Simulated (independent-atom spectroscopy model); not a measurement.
Pr₂AlCo₂C: microprobe k-ratios

Material: Pr₂AlCo₂C, density 6.524 g/cm³ (from a cell in the Crystallography Open Database). k-ratios are calculated against notional pure-element standards by Monte Carlo with 8000 tracks; absorption is included, secondary fluorescence is not, and H to Be give no line. Absorption of lines under 1 keV comes from tables that are poor there, so their k-ratios are uncertain by tens of per cent; lines near an edge of the matrix are ill-defined too.

Beam 15 keV at normal incidence, take-off angle 40°.

```
 line  mass share (%)  k-ratio  k / mass fraction  escaping fraction  mean depth (nm)
Pr Lα            64.2    0.596               0.93               0.95              220
Al Kα             6.1   0.0319               0.52               0.39              270
Co Kα            26.9    0.276               1.03               0.93              190
 C Kα             2.7   0.0145               0.53               0.17              300
```

Run: 0.70 s of CPU time on 1 thread of Intel(R) Xeon(R) Processor @ 2.60GHz (shared host), peak memory 0.87 GiB. The time includes the standards where they had not yet been cached.
